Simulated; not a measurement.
**CuSn₃: distorted cells**

Theory: DFT PBE, scalar-relativistic, plane waves, PAW.

Cutoff 420 eV; k points 10×10×12 on the computed 4-atom cell (Γ-centred); Gaussian smearing, width 0.10 eV; no spin polarisation.

Reference cell:

```
Cu Sn
1.0
    -2.23990    2.23990    4.87070
     2.23990   -2.23990    4.87070
     2.23990    2.23990   -4.87070
Cu Sn
1 3
Direct
  0.00000 0.00000 0.00000
  0.75000 0.25000 0.50000
  0.25000 0.75000 0.50000
  0.50000 0.50000 0.00000
```

Each variant moves atoms of this cell by the vectors given, if any (Å), and then applies a symmetric strain (tensor components, Cartesian axes). The reference cell isn't relaxed at this level. Energies are per atom at zero smearing, counted from the lowest variant. Pressure is positive in compression.

1. strain (xx yy zz yz xz xy, %) -0.38 1.53 1.93 -0.93 -4.00 0.47; moves: Sn2 (-0.064, 0.074, -0.102); Sn3 (0.064, -0.074, 0.102)
2. strain (xx yy zz yz xz xy, %) 2.06 2.06 4.05 -1.09 -1.09 -2.00; moves: Cu1 (-0.062, 0.062, 0.000); Sn2 (-0.009, 0.009, 0.000); Sn3 (0.016, -0.016, 0.000); Sn4 (0.055, -0.055, 0.000)
3. strain (xx yy zz yz xz xy, %) -1.48 -1.48 6.71 3.05 3.05 -6.00; moves: Cu1 (-0.235, 0.235, 0.000); Sn2 (-0.106, 0.106, 0.000); Sn3 (0.156, -0.156, 0.000); Sn4 (0.185, -0.185, 0.000)

| variant | ΔE (meV/atom) | P (GPa) | largest force (eV/Å) | gap on mesh (eV) | space group |
| --- | --- | --- | --- | --- | --- |
| 1 | 0.0 | -1.60 | 0.71 | 0 | P-1 |
| 2 | ? | ? | ? | ? | ? |
| 3 | 2.4 | 0.02 | 0.57 | 0 | C2 |

Question: Give the withheld rows.

Answer:
| variant | ΔE (meV/atom) | P (GPa) | largest force (eV/Å) | gap on mesh (eV) | space group |
| --- | --- | --- | --- | --- | --- |
| 2 | 0.6 | -4.09 | 0.16 | 0 | C2 |

Run times: 3 timed runs behind this (PBE single point; inputs of 4 atoms) took 33 to 38 s of wall time each, on one thread (processor not recorded). The program was a development build.
